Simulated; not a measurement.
CaTiO₃ (cubic perovskite, space group No. 221), a = 3.8821 Å, b = 3.8821 Å, c = 3.8821 Å, α = 90.00°, β = 90.00°, γ = 90.00°.

Relaxed with PBE.

Problem. Which orbitals make up the states near the band edges in plane-wave PAW PBE?

Solution. Top 1 eV of the valence band: O 2p 96 %. Bottom 1 eV of the conduction band: Ti 3d 88 %, O 2p 9 %. Projections are on Löwdin-orthogonalised atomic valence shells; empty p or d shells of many metals are not among them.

Problem. Tabulate the density of states.

Solution. States/eV per cell of 5 atoms, in 0.25 eV bins, energy from the valence-band maximum.

```
E (eV)  total  O 2p  Ti 3d  Ca 4s
------  -----  ----  -----  -----
-4.98    0.00  0.00   0.00   0.00
-4.73    0.48  0.33   0.11   0.03
-4.48    4.82  3.41   0.95   0.10
-4.23    5.07  3.56   1.18   0.11
-3.98    4.62  3.31   1.05   0.08
-3.73    4.18  3.12   0.84   0.06
-3.48    4.43  3.43   0.78   0.04
-3.23    5.40  4.38   0.75   0.03
-2.98    6.40  5.33   0.76   0.01
-2.73    2.87  2.32   0.40   0.02
-2.48    2.08  1.69   0.29   0.01
-2.23    1.96  1.64   0.20   0.02
-1.98    3.52  3.08   0.19   0.07
-1.73    2.54  2.27   0.12   0.03
-1.48    4.00  3.63   0.19   0.02
-1.23    4.76  4.36   0.22   0.02
-0.98    6.22  5.78   0.23   0.01
-0.73    3.87  3.69   0.08   0.01
-0.48    2.35  2.29   0.01   0.00
-0.23    2.11  2.07   0.00   0.00
0.02     0.30  0.30   0.00   0.00
0.27     0.00  0.00   0.00   0.00
0.52     0.00  0.00   0.00   0.00
0.77     0.00  0.00   0.00   0.00
1.02     0.00  0.00   0.00   0.00
1.27     0.00  0.00   0.00   0.00
1.52     0.00  0.00   0.00   0.00
1.77     0.00  0.00   0.00   0.00
2.02     0.39  0.01   0.37   0.00
2.27     1.06  0.06   0.97   0.00
2.52     1.28  0.13   1.11   0.00
2.77     1.56  0.20   1.31   0.01
3.02     1.87  0.28   1.51   0.01
3.27     2.51  0.43   1.97   0.02
3.52     3.36  0.63   2.56   0.04
3.77     6.35  1.28   4.70   0.09
4.02     3.67  0.68   2.61   0.10
4.27     1.81  0.35   1.26   0.05
4.52     0.70  0.05   0.52   0.00
4.77     1.03  0.05   0.71   0.00
5.02     1.41  0.09   0.81   0.00
5.27     1.99  0.15   1.01   0.02
5.52     2.36  0.18   0.96   0.06
5.77     3.05  0.20   0.70   0.11
6.02     6.12  0.33   0.75   0.28
6.27     8.98  0.40   0.58   0.32
```

Space group Pm-3m (cubic perovskite). The workflow started from an entry of the Crystallography Open Database (COD), which files this formula under 5 space groups. Whether it is the stable phase at ambient conditions was not checked. The PBE relaxation kept the symmetry of its start; whether a distortion lowers the energy is not shown. No spin polarisation was allowed.

Potentials: the later of the program's two PAW sets.
